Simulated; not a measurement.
BaMg2As2:
```yaml
crystal:
  lattice:
    - [4.48447, 0.00000, 0.00000]
    - [-2.24224, 3.88367, 0.00000]
    - [0.00000, 0.00000, 7.75825]
  atoms:
    - { symbol: Ba, position: [0.00000, 0.00000, 0.00000] }
    - { symbol: Mg, position: [0.66667, 0.33333, 0.37750] }
    - { symbol: Mg, position: [0.33333, 0.66667, 0.62250] }
    - { symbol: As, position: [0.66667, 0.33333, 0.72577] }
    - { symbol: As, position: [0.33333, 0.66667, 0.27423] }
```

Relaxed with r²SCAN.

Problem. Give charges and volumes of the independent atoms from Bader basins, r²SCAN (plane waves, PAW).

Solution. 

```
atom  Bader charge (e)  Bader volume (Å³)
----  ----------------  -----------------
Ba1              +1.34               28.1
Mg2              +1.58                7.2
As4              -2.25               46.2
```

Space group P-3m1. The first step of the workflow began from a Materials Project structure, measured or hypothetical; the Crystallography Open Database copy checked does not list it. Its standing as an ambient phase is unchecked. The cell was relaxed with r²SCAN under the symmetry of its start; its stability against distortions is not shown here. Scalar-relativistic: spin–orbit coupling is off unless named, which matters more the heavier the elements.

Potentials: the later of the program's two PAW sets.
